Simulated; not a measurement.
GaReSi: field gradients at two levels of theory

Cell: a COD entry, its atoms then relaxed with PBE in this cell.

```cif
data_GaReSi
_symmetry_space_group_name_H-M 'P4/nmm:1'
_symmetry_Int_Tables_number 129
_cell_length_a 3.1942
_cell_length_b 3.1942
_cell_length_c 8.0540
_cell_angle_alpha 90.000
_cell_angle_beta 90.000
_cell_angle_gamma 90.000
loop_
_atom_site_label
_atom_site_type_symbol
_atom_site_symmetry_multiplicity
_atom_site_Wyckoff_symbol
_atom_site_fract_x
_atom_site_fract_y
_atom_site_fract_z
Ga Ga 2 c 0.5000 0.0000 0.9145
Si Si 2 c 0.0000 0.5000 0.4155
Re Re 2 c 0.0000 0.5000 0.7297
```

One atom of each set is listed.

First run. The numbers come from a DFT calculation (PBE, plane waves and PAW, scalar-relativistic, 420 eV cutoff, Γ-centred 10×10×4 k-points, Fermi–Dirac smearing 0.05 eV).

| site | V_zz (10²¹ V/m²) | η |
| --- | --- | --- |
| Ga | -3.04 | 0.00 |
| Si | -1.58 | 0.00 |
| Re | -19.11 | 0.00 |

Second run. The same atoms and settings, except that the functional is r2SCAN and the cutoff is 500 eV.

Question: Given the first result, estimate the second.

Answer: 

| site | V_zz | η | change of V_zz |
| --- | --- | --- | --- |
| Ga | -3.36 | 0.00 | -0.32 |
| Si | -1.65 | 0.00 | -0.07 |
| Re | -19.43 | 0.00 | -0.32 |

The largest change of V_zz is on Ga, from -3.04 to -3.36. In per cent, |V_zz| changes by +11 on Ga, +4 on Si, +2 on Re (all sites that start above 0.5).

Spin–orbit coupling is left out, which by the program's warning shifts gradients at and beside heavy atoms such as Re by some per cent, and by up to a factor of two.
For the first run: With a gap of 0.16 eV under a smearing of 0.05 eV the band edges are partly filled, so small gradients can hang on the smearing and the k-mesh.
For the second run: With a gap of 0.3 eV under a smearing of 0.05 eV the band edges are partly filled, so small gradients can hang on the smearing and the k-mesh.

Of two timed runs behind this (inputs of 6 atoms), the shorter took 34 s of wall time and the longer 41 s, on one thread of Arm Neoverse V2. Launch command: `dft run input.yaml --threads 1 --pin off --max-ram 3072MiB --backend cpu --events-out ev --progress --plain --runs-dir out`. The hosts were shared with other jobs. The program was a development build.
